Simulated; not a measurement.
Relaxed-ion elastic tensor of KNbO3 (cubic perovskite, Pm-3m) in GPa (Voigt order), PBEsol (plane waves, PAW); density 4.72 g/cm³, 12.67 Å³ per atom.

```
 418  76.6  76.6   0.0   0.0   0.0
76.6   418  76.6   0.0   0.0   0.0
76.6  76.6   418   0.0   0.0   0.0
 0.0   0.0   0.0  94.2   0.0   0.0
 0.0   0.0   0.0   0.0  94.2   0.0
 0.0   0.0   0.0   0.0   0.0  94.2
```

### Question
Is the crystal mechanically stable?

### Answer
Yes: the smallest eigenvalue of C is 94.2 GPa.

### Question
Work out the Voigt, Reuss and Hill averages.

### Answer
K_V = 190, K_R = 190, K_H = 190; G_V = 125, G_R = 115, G_H = 120 GPa.

### Question
Give Young's modulus, Poisson's ratio, Pugh's ratio and the universal anisotropy index.

### Answer
E = 9KG/(3K + G) = 297 GPa; ν = 0.24; K/G = 1.59 (brittle by the Pugh limit of 1.75); A_U = 5G_V/G_R + K_V/K_R − 6 = 0.44.

### Question
Estimate the sound speeds and the Debye temperature.

### Answer
v_l = √((K + 4G/3)/ρ) = 8610 m/s, v_t = √(G/ρ) = 5040 m/s, mean 5590 m/s; Θ = (h/k)(3n/4πV)^(1/3) v_m = 713 K.

### Question
Give the Zener ratio and Young's modulus along [100], [110] and [111].

### Answer
A = 2C44/(C11 − C12) = 0.55; 1/E = S11 − 2(S11 − S12 − S44/2)Γ with Γ = 0, 1/4, 1/3 gives 394, 268, 242 GPa.

### Question
Solve the Christoffel equation for the three sound speeds along [100], [110], [111].

### Answer
Eigenvalues of C_ijkl n_j n_l equal ρv². In km/s, slowest first: [100] 4.47, 4.47, 9.41; [110] 4.47, 6.01, 8.51; [111] 5.55, 5.55, 8.18.

This is a known high-temperature phase of the composition, computed here at zero pressure and temperature. Symmetry was held in the PBEsol relaxation; its stability against distortions is not shown here. No spin polarisation was allowed.

Potentials: the later of the program's two PAW sets.
